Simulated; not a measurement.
Relaxed-ion elastic tensor of Eu (bcc (W type), space group No. 229) in GPa (Voigt order), r²SCAN in a plane-wave PAW code; density 5.74 g/cm³, 43.93 Å³ per atom.

```
17.5  12.6  12.6   0.0   0.0   0.0
12.6  17.5  12.6   0.0   0.0   0.0
12.6  12.6  17.5   0.0   0.0   0.0
 0.0   0.0   0.0  12.8   0.0   0.0
 0.0   0.0   0.0   0.0  12.8   0.0
 0.0   0.0   0.0   0.0   0.0  12.8
```

### Question
Is the crystal mechanically stable?

### Answer
Yes: the smallest eigenvalue of C is 4.9 GPa.

### Question
Work out the Voigt, Reuss and Hill averages.

### Answer
K_V = 14.2, K_R = 14.2, K_H = 14.2; G_V = 8.6, G_R = 4.8, G_H = 6.7 GPa.

### Question
Give Young's modulus, Poisson's ratio, Pugh's ratio and the universal anisotropy index.

### Answer
E = 9KG/(3K + G) = 17.4 GPa; ν = 0.30; K/G = 2.12 (ductile by the Pugh limit of 1.75); A_U = 5G_V/G_R + K_V/K_R − 6 = 4.03.

### Question
Estimate the sound speeds and the Debye temperature.

### Answer
v_l = √((K + 4G/3)/ρ) = 2010 m/s, v_t = √(G/ρ) = 1080 m/s, mean 1210 m/s; Θ = (h/k)(3n/4πV)^(1/3) v_m = 102 K.

### Question
Give the Zener ratio and Young's modulus along [100], [110] and [111].

### Answer
A = 2C44/(C11 − C12) = 5.16; 1/E = S11 − 2(S11 − S12 − S44/2)Γ with Γ = 0, 1/4, 1/3 gives 7.0, 16.4, 29.5 GPa.

Space group Im-3m (bcc (W type)). The r²SCAN relaxation kept the symmetry of its start. The final state is ferromagnetic, chosen from 3 collinear starts compared on coarse meshes (ties went to the first, and starts can fall back to one state), not a proven ground state. Textbook magnetic order: helical. The 4f shell is in the valence, and the state reached may lie above the lowest one. Other orbital occupations within this spin state were not tried. No Hubbard U is applied. As this level gives no gap, shear constants depend on the k-mesh and smearing (Fermi–Dirac, 0.1 eV here). Spin–orbit coupling is left out wherever it is not named.

Potentials: the later of the program's two PAW sets.
